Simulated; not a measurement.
# A decomposition energy, worked out: Rb2PdAu

Level of theory: DFT PBE, scalar-relativistic, plane waves, PAW. All cells share a 420 eV cutoff and Γ-centred k meshes spaced at most about 0.3 Å⁻¹ (about 0.25 or finer for metals, 2π included). No spin polarisation.

Energies over the elements count from the elements' standard structures at the same level, with no fitted energy shifts.

Temperature and zero-point effects are left out. Spin–orbit coupling, which can matter for Au, is left out.

A trial structure of Rb2PdAu (reached from: SnTe2Pb type (P4/mmm); relaxed: space group P4/mmm (No. 123), a = 4.875 Å, c = 7.065 Å) has a formation energy of 0.239 eV/atom. At its composition the lowest mixture among the elements and 8 reference phases computed alike (others may be missing) consists of these:

| phase | source | ΔE_f (eV/atom) |
| --- | --- | --- |
| Rb (solid) | element | -0.002 |
| Pd (solid) | element | 0.000 |
| RbAu (Pm-3m) | COD | -0.272 |

The lowest database cell of Rb (-0.002) lies slightly below the reference, hence the non-zero entry.

Question: Write the balanced decomposition and find its energy per atom, per formula unit and per mole of formula units.

Answer: Balancing Rb, Pd and Au gives Rb2PdAu → Rb + Pd + RbAu. The left side holds 4 atoms, and the products take 1/4 (Rb), 1/4 (Pd) and 2/4 (RbAu) of them. The mixture therefore lies at 1/4 × (-0.002) + 1/4 × (0.000) + 2/4 × (-0.272) = -0.137 eV/atom. The reaction energy is -0.137 − (0.239) = -0.376 eV/atom. Times 4 atoms that is -1.504 eV per Rb2PdAu, and times 96.485 it is -145 kJ per mole of Rb2PdAu. Decomposition is downhill, so the trial structure is unstable against this mixture.
